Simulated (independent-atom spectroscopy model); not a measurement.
**X-ray reflectivity of Ir / SrTiO₃**

Calculated: specular X-ray reflectivity by Parratt recursion with Névot-Croce roughness and Henke factors; no beam divergence or background; θ is the grazing angle of incidence, not 2θ. Photon energy 8047.8 eV; layers from the top.

```csv
layer,density (g/cm³),thickness (nm),roughness of its top (nm)
Ir,19.99,2.52,0.63
SrTiO₃,5.12,substrate,0.61
```

```
θ (°)  log₁₀ R
  0.1    -0.02
 0.15    -0.03
  0.2    -0.04
 0.25    -0.06
  0.3    -0.10
 0.35    -0.30
  0.4    -0.44
 0.45    -0.57
  0.5    -0.69
 0.55    -0.80
  0.6    -0.92
 0.65    -1.03
  0.7    -1.14
 0.75    -1.26
  0.8    -1.37
 0.85    -1.49
  0.9    -1.61
 0.95    -1.74
    1    -1.87
 1.05    -2.00
  1.1    -2.14
 1.15    -2.28
  1.2    -2.43
 1.25    -2.58
  1.3    -2.74
 1.35    -2.91
  1.4    -3.10
 1.45    -3.29
  1.5    -3.50
 1.55    -3.72
  1.6    -3.97
 1.65    -4.25
  1.7    -4.56
 1.75    -4.92
  1.8    -5.31
 1.85    -5.57
  1.9    -5.52
 1.95    -5.35
    2    -5.22
 2.05    -5.14
  2.1    -5.09
 2.15    -5.08
  2.2    -5.08
 2.25    -5.11
  2.3    -5.15
 2.35    -5.20
  2.4    -5.27
 2.45    -5.34
  2.5    -5.43
 2.55    -5.53
```

The reflectivity stays below one half from 0.4° on. Away from its ends the grid shows 1 minimum deeper than 0.02 in log₁₀ R, and log₁₀ R is -5.5 at 2.55°.
